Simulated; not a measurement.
Input:

Input:
```yaml
crystal:
  lattice:
    - [-0.1066006254, -2.6082922419, -4.9920122039]
    - [2.6292113791, -4.521944688, 0.0]
    - [-2.5205120669, -4.521944688, 0.0]
  atoms:
    - { symbol: Ag, position: [0.0, 0.0, 0.0] }
    - { symbol: Sn, position: [0.5, 0.5, 0.5] }
    - { symbol: F, position: [0.2790825635, 0.5631043857, 0.8736429253] }
    - { symbol: F, position: [0.7209174365, 0.4368956143, 0.1263570747] }
    - { symbol: F, position: [0.7378287562, 0.7513247291, 0.4139102493] }
    - { symbol: F, position: [0.2621712438, 0.2486752709, 0.5860897507] }
    - { symbol: F, position: [0.7345596084, 0.1234851707, 0.7411634273] }
    - { symbol: F, position: [0.2654403916, 0.8765148293, 0.2588365727] }
kpoints:
  mp_grid: { grid: [5, 6, 6] }
hamiltonian:
  xc: r2scan
  pseudopotentials: { kind: paw }
magnetization: { spin_polarized: true }
scf:
  occupations: { method: gaussian, width: 0.02 }
output:
  optics: { e_range: [0.0, 15.0], de: 0.05, sigma: 0.1, bands: { spectra_wanted_up_to: 12 eV } }
```

Output (shortened):

```
output.optics: the spectra are integrated over the Brillouin zone by k·p interpolation around the k-points, where levels, occupations, output.optics.sigma and …
Pseudopotential: Ag, paw, valence charge 19
Pseudopotential: Sn, paw, valence charge 14
Pseudopotential: F, paw, valence charge 7
Functional definition: r2SCAN
Crystal: 8 atoms, lattice volume = 116.248 Å³
Basis set: ecut = 500 eV, 2957 PW (Γ), exchange–correlation on 180×160×160 points (64 copies of the dense FFT grid, shifted against one another)
Bands: 46, of which v1, the nominal top of the filled ones, is band 38 counted from 1 (37 counted from 0)
Symmetry: 2 space group operations
Space group: P-1 (ITA 2), of the structure as read, at distance tolerance 4.9e-5 Å
k-points: 92 of 180
SCF iter   1: F=—  HF=-18506.802887 eV  |F-HF|=—  |Δ(HF+E_count)|=         —  Δρ=8.54e-2 (↑5.55e-2 ↓8.54e-2)  dr2=2.27e1  dr2_τ=9.36e-2  dr2_m=3.69e-1  M=0.840 μB ∫|m|=0.868 μB  β_m=0.30  ethr=3.10e-3  ⟨swp⟩=6.3  Hψ=33632  notcnv=0
preconditioner: auto → Kerker (q_TF=auto, 2.536 Å⁻¹)
spin=Collinear: Kerker preconditioning applied to the charge; magnetization (m = ρ↑ − ρ↓) channel mixes plain (no charge-response kernel on spin).
SCF iter   2: F=—  HF=-18502.543955 eV  |F-HF|=—  |Δ(HF+E_count)|=    4.26e0  Δρ=4.75e-2 (↑3.25e-2 ↓4.75e-2)  dr2=7.52e0  dr2_τ=7.73e-2  dr2_m=1.59e-1  M=0.894 μB ∫|m|=0.939 μB  β_m=0.30  ethr=3.10e-3  ⟨swp⟩=3.0  Hψ=18882  notcnv=0  defer=480  κ⁻¹=1.0e0(r=1)
SCF iter   3: F=—  HF=-18501.012927 eV  |F-HF|=—  |Δ(HF+E_count)|=    1.53e0  Δρ=2.49e-2 (↑1.81e-2 ↓2.49e-2)  dr2=1.15e0  dr2_τ=2.99e-2  dr2_m=1.69e-1  M=1.000 μB ∫|m|=1.064 μB  β_m=0.30  ethr=3.10e-3  ⟨swp⟩=3.0  Hψ=20620  notcnv=0  defer=490  κ⁻¹=1.3e-1(r=2)
SCF iter   4: F=—  HF=-18501.015293 eV  |F-HF|=—  |Δ(HF+E_count)|=   2.37e-3  Δρ=1.95e-2 (↑1.25e-2 ↓1.95e-2)  dr2=5.71e-1  dr2_τ=7.13e-3  dr2_m=1.15e-1  M=1.000 μB ∫|m|=1.076 μB  β_m=0.30  ethr=1.53e-3  ⟨swp⟩=2.0  Hψ=10997  notcnv=0  defer=498  κ⁻¹=8.2e-3(r=3)…
SCF iter   5: F=—  HF=-18500.993568 eV  |F-HF|=—  |Δ(HF+E_count)|=   2.17e-2  Δρ=9.98e-3 (↑9.15e-3 ↓9.98e-3)  dr2=8.16e-2  dr2_τ=3.54e-3  dr2_m=7.78e-2  M=1.000 μB ∫|m|=1.085 μB  β_m=0.30  ethr=7.62e-4  ⟨swp⟩=2.8  Hψ=16246  notcnv=0  defer=498  κ⁻¹=1.4e-4(r=4)…
SCF iter   6: F=—  HF=-18501.029569 eV  |F-HF|=—  |Δ(HF+E_count)|=   3.60e-2  Δρ=7.86e-3 (↑7.43e-3 ↓7.86e-3)  dr2=2.93e-2  dr2_τ=1.59e-3  dr2_m=5.32e-2  M=1.000 μB ∫|m|=1.090 μB  β_m=0.30  ethr=1.09e-4  ⟨swp⟩=3.1  Hψ=17673  notcnv=0  defer=530  κ⁻¹=3.1e-5(r=5)…
SCF iter   7: F=—  HF=-18501.050189 eV  |F-HF|=—  |Δ(HF+E_count)|=   2.06e-2  Δρ=5.59e-3 (↑5.59e-3 ↓4.63e-3)  dr2=9.87e-3  dr2_τ=7.51e-4  dr2_m=2.59e-2  M=1.000 μB ∫|m|=1.093 μB  β_m=0.30  ethr=3.91e-5  ⟨swp⟩=3.0  Hψ=16352  notcnv=0  defer=530  κ⁻¹=2.0e-5(r=6)…
SCF iter   8: F=—  HF=-18501.061294 eV  |F-HF|=—  |Δ(HF+E_count)|=   1.11e-2  Δρ=3.96e-3 (↑3.96e-3 ↓3.74e-3)  dr2=1.65e-3  dr2_τ=3.50e-4  dr2_m=1.54e-2  M=1.000 μB ∫|m|=1.096 μB  β_m=1.20  ethr=1.32e-5  ⟨swp⟩=2.0  Hψ=15868  notcnv=0  defer=530
Mixer restart at iter 8: flushing history
spin-set hold released at iteration 8 (site moments contracting)
SCF iter  29: F=-18501.076502 eV  HF=-18501.076502 eV  |F-HF|=1.82e-11  |Δ(HF+E_count)|=  2.07e-10  Δρ=5.28e-8 (↑5.02e-8 ↓5.28e-8)  dr2=7.86e-12  dr2_τ=1.42e-13  dr2_m=6.00e-14  M=1.000 μB ∫|m|=1.101 μB  ethr=1.00e-12  ⟨swp⟩=11.0  Hψ=33220  notcnv=0
SCF 1 converged in 29 iterations: F = -18501.076502 eV  dr2 = 7.86e-12
NSCF: frozen V_eff on 92 k-points
Optics k sum: 0 of 92 k-points
Optics k sum: 5 of 92 k-points
Optics k sum: 10 of 92 k-points
Optics k sum: 14 of 92 k-points
Optics k sum: 19 of 92 k-points
Optics k sum: 23 of 92 k-points
Optics k sum: 28 of 92 k-points
Optics k sum: 33 of 92 k-points
Optics k sum: 37 of 92 k-points
Optics k sum: 42 of 92 k-points
Optics k sum: 46 of 92 k-points
Optics k sum: 51 of 92 k-points
Optics k sum: 56 of 92 k-points
Optics k sum: 60 of 92 k-points
Optics k sum: 65 of 92 k-points
Optics k sum: 69 of 92 k-points
Optics k sum: 74 of 92 k-points
Optics k sum: 79 of 92 k-points
Optics k sum: 83 of 92 k-points
Optics k sum: 88 of 92 k-points
Optics k sum: 92 of 92 k-points
Optics k sum: 0 of 92 k-points
Optics k sum: 5 of 92 k-points
Optics k sum: 10 of 92 k-points
Optics k sum: 14 of 92 k-points
Optics k sum: 19 of 92 k-points
Optics k sum: 23 of 92 k-points
Optics k sum: 28 of 92 k-points
Optics k sum: 33 of 92 k-points
Optics k sum: 37 of 92 k-points
Optics k sum: 42 of 92 k-points
Optics k sum: 46 of 92 k-points
Optics k sum: 51 of 92 k-points
Optics k sum: 56 of 92 k-points
Optics k sum: 60 of 92 k-points
Optics k sum: 65 of 92 k-points
Optics k sum: 69 of 92 k-points
Optics k sum: 74 of 92 k-points
Optics k sum: 79 of 92 k-points
Optics k sum: 83 of 92 k-points
Optics k sum: 88 of 92 k-points
Optics k sum: 92 of 92 k-points
output.optics treated this state as an insulator …
output.optics: what the bands over the 63 summed would add to eps1, eps2 and the energy-loss function is held between a lower and an upper bound (9 Lanczos …
Stability not checked (another_mixer)
SCF converged after 29 iterations
Magnetization: 1.0000 μB (38.0000 up, 37.0000 down)
Absolute magnetization: 1.0917 μB (∫|ρ↑−ρ↓|, with the PAW one-centre terms)
Spin contamination: 0.0017 ħ² per cell (⟨S²⟩ above its minimum at these occupations)
Per-site moments (μB) at R_I (Å): [(0.6242644304872264, 0.8719331262145873), (0.0028492623274179963, 0.7975907543298696), (0.008215993465097028, 0.7975907543298701), (0.008215993465096962, 0.7975907543298696), (0.08242306411647334, 0.8256451661639537), …
Free energy (F): -18501.076502 eV
Harris-Foulkes:  -18501.076502 eV  (|F-HF|=1.82e-11)
Internal energy: -18501.076502 eV  (E = F + TS)
E sigma→0 (E₀):  -18501.076502 eV
Fermi energy:    3.418643 eV
--- Per-component energies (eV) ---
  E_band       = -904.942531
  E_kinetic    = 1956.002826
  E_local      = -8201.630650  (includes V_loc(G=0)·N_el)
  E_nonlocal   = 492.651618
  E_hartree    = 3525.860249
  E_xc         = -1018.948907
  E_vxc        = -1051.346651  (∫ρ·V_xc dr)
  E_paw        = -9314.190098  (= ΣΔE_a)
  E_vpaw       = -1228.197009  (= ΣTr[D̂ρ^β])
  E_aug_tail   = 0.006305  (compensation charges beyond the density's cutoff)
  E_vtau       = 75.850514  (kinetic-family band-sum trace: ∫τ·v_τ [+ j·A + Jᵃ·Aᵃ] dr)
  E_ewald      = -5940.865506
  E_core_change = 0.037660  (= ΣΔE_core)
  E_smearing   =  0.000000  (= −TS)
  E_closure    =  0.000000  (closes the sum)
  Σ components = -18501.076502   (vs F -18501.076502, Δ=0.00e0)
  [band-id]    e_kinetic+e_local+e_nonlocal+2·e_hartree+e_vxc+e_vpaw+e_augmentation_tail+e_vtau = -904.942549   (vs E_band -904.942531, Δ=-1.77e-5)
--- Band table (eV; the first three rows and the last of 184) ---
  k-point 0 ↑: bands = ["-90.0880", "-53.0659", "-53.0503", "-51.9684", "-20.7335", "-20.7036", "-20.3042", "-20.1317", "-20.0849", "-19.3594", "-17.3003", "-17.2300", "-17.2208", "-16.6018", "-16.1645", "-4.1914", "-2.5086", "-2.1838", "-1.9484", "-1.3683", …
  k-point 1 ↑: bands = ["-90.0880", "-53.0659", "-53.0503", "-51.9684", "-20.7206", "-20.6914", "-20.2876", "-20.1369", "-20.1068", "-19.3844", "-17.3001", "-17.2299", "-17.2204", "-16.5977", "-16.1600", "-4.1468", "-2.7276", "-2.3536", "-1.7535", "-1.5291", …
  k-point 2 ↑: bands = ["-90.0880", "-53.0660", "-53.0503", "-51.9684", "-20.7054", "-20.6519", "-20.2476", "-20.1660", "-20.1397", "-19.4378", "-17.2999", "-17.2298", "-17.2195", "-16.5896", "-16.1512", "-4.0311", "-2.9907", "-2.6527", "-1.6877", "-1.2717", …
  k-point 91 ↓: bands = ["-89.2549", "-51.9237", "-51.9226", "-51.7039", "-20.5374", "-20.4828", "-20.2074", "-20.0578", "-19.9333", "-19.3950", "-17.2967", "-17.2274", "-17.2182", "-16.5386", "-16.1256", "-3.7686", "-2.5334", "-2.2831", "-1.4011", "-1.0283", …
```

Cost: roughly 20 core-minutes on shared cores.

The workflow started from a Materials Project entry (that database holds measured and hypothetical structures alike); the Crystallography Open Database files this formula in space group No. 2, but the cells were not matched. Whether it is the stable phase at ambient conditions was not checked. The cell was relaxed with r²SCAN under the symmetry of its start; whether a distortion lowers the energy is not shown. The run started spin-polarised, from site moments left out of the input above. The final state is ferromagnetic, chosen from 3 collinear starts compared on coarse meshes (ties went to the first, and starts can fall back to one state), not a proven ground state. Other orbital occupations within this spin state were not tried. No Hubbard U is applied. Spin–orbit coupling is left out wherever it is not named.

Potentials: the later of the program's two PAW sets.

The program is a plane-wave DFT code.
